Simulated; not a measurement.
Relaxed hypothetical HfO2 (CdI2 type):

```xyz
3
Lattice="3.2330 0.0000 0.0000 -1.6165 2.7999 0.0000 0.0000 0.0000 4.8245" Properties=species:S:1:pos:R:3 pbc="T T T"
Hf     0.0000     0.0000     0.0000
O      0.0000     1.8666     0.9593
O      1.6165     0.9333     3.8652
```

A phonon eigenvector at Γ is frozen into this cell: atom i moves by Q times the vector below, so Q is the largest atomic displacement, in Å. The cell is held. It is one choice among 2 degenerate patterns.

```tsv
atom	x	y	z
O2	0.000	-1.000	0.000
O3	0.000	1.000	0.000
```

Atoms not listed stay in place.

Computed with r2SCAN (plane waves to 500 eV, PAW, scalar-relativistic). k mesh 12×12×7 (Γ-centred), Fermi-Dirac smearing 0.05 eV. The energy includes the smearing's −TS. HfO2 is run without spin polarisation. HfO2 was placed on the CdI2 prototype; in this space group it isn't among the measured cells at hand, so it is a hypothetical phase, unless it forms under other conditions; the measured ambient cells at hand have space group No. 14 or 225. HfO2 was relaxed with its symmetry unable to fall. Spin-orbit coupling is left out, though Hf is heavy. The zero of ΔE is the undisplaced structure.

```csv
Q (Å),ΔE (meV/cell)
-0.1000,157.1
-0.0833,109.9
-0.0667,70.9
-0.0500,40.2
-0.0333,18.0
-0.0167,4.5
0.0000,0.0
0.0167,4.6
0.0333,18.6
0.0500,withheld
0.0667,75.5
0.0833,119.0
0.1000,173.0
```

### Question
Fit a polynomial form (powers 2, 3, 4) to the given rows and predict ΔE at Q = 0.0500.

### Answer
Least squares on the 12 given rows: ΔE = (16440)·Q² + (7918)·Q³ + (6286)·Q⁴, in meV/cell with Q in Å; root-mean-square residual 0.06 meV/cell. At 0.0500 the fit gives 42.1 meV/cell; the calculation gives 42.1 meV/cell, the same to the digits shown. The quadratic term alone would give 41.1 meV/cell.

(A displaced cell: forces are minus the slopes of the energy, force constants its curvatures, and phonons follow from these.)
